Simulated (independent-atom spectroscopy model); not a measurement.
# X-ray reflectivity of NiO / SiO₂ / TiN / GaAs

Calculated: specular X-ray reflectivity by Parratt recursion with Névot-Croce roughness and Henke factors; no beam divergence or background; θ is the grazing angle of incidence, not 2θ. Photon energy 10000 eV; layers from the top.

| layer | density (g/cm³) | thickness (nm) | roughness of its top (nm) |
| --- | --- | --- | --- |
| NiO | 6.14 | 37.8 | 0.58 |
| SiO₂ | 2.05 | 1.74 | 0.17 |
| TiN | 4.63 | 4.13 | 0.58 |
| GaAs | 5.32 | substrate | 0.84 |

| θ (°) | log₁₀ R |
| --- | --- |
| 0.07 | -0.02 |
| 0.09 | -0.02 |
| 0.11 | -0.03 |
| 0.13 | -0.04 |
| 0.15 | -0.05 |
| 0.17 | -0.06 |
| 0.19 | -0.07 |
| 0.21 | -0.08 |
| 0.23 | -0.10 |
| 0.25 | -0.14 |
| 0.27 | -0.22 |
| 0.29 | -0.51 |
| 0.31 | -0.74 |
| 0.33 | -1.03 |
| 0.35 | -1.34 |
| 0.37 | -1.18 |
| 0.39 | -1.54 |
| 0.41 | -1.93 |
| 0.43 | -1.56 |
| 0.45 | -1.67 |
| 0.47 | -2.35 |
| 0.49 | -2.17 |
| 0.51 | -1.84 |
| 0.53 | -2.05 |
| 0.55 | -2.96 |
| 0.57 | -2.46 |
| 0.59 | -2.11 |
| 0.61 | -2.30 |
| 0.63 | -3.30 |
| 0.65 | -2.83 |
| 0.67 | -2.36 |
| 0.69 | -2.47 |
| 0.71 | -3.28 |
| 0.73 | -3.35 |
| 0.75 | -2.64 |
| 0.77 | -2.62 |
| 0.79 | -3.16 |
| 0.81 | -4.35 |
| 0.83 | -2.98 |
| 0.85 | -2.79 |
| 0.87 | -3.10 |
| 0.89 | -4.71 |
| 0.91 | -3.44 |
| 0.93 | -3.01 |
| 0.95 | -3.12 |
| 0.97 | -3.85 |
| 0.99 | -4.20 |
| 1.01 | -3.32 |
| 1.03 | -3.22 |
| 1.05 | -3.59 |

The reflectivity stays below one half from 0.29° on. Away from its ends the grid shows 9 minima deeper than 0.02 in log₁₀ R, and log₁₀ R is -3.6 at 1.05°.
